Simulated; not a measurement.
Here is the system:

GdN:
```
GdN
1.0
    0.00000     2.48692     2.48692
    2.48692     0.00000     2.48692
    2.48692     2.48692     0.00000
Gd N
1 1
Direct
  0.00000   0.00000   0.00000
  0.50000   0.50000   0.50000
```
The run is spin-polarised.

This is the r²SCAN-relaxed structure.

All from r²SCAN (plane waves, PAW), unless another level is named. Give the Bader charges.

Gd +1.84, N -1.84 e.

Space group Fm-3m (rock salt). The r²SCAN relaxation kept the symmetry of its start. The final state is ferromagnetic, chosen from 3 collinear starts compared on coarse meshes (ties went to the first, and starts can fall back to one state), not a proven ground state. Caveat: open 4f shells can settle in a state that is not the lowest. Other orbital occupations within this spin state were not tried. No Hubbard U is applied. Spin–orbit coupling is left out wherever it is not named.

Potentials: the later of the program's two PAW sets.
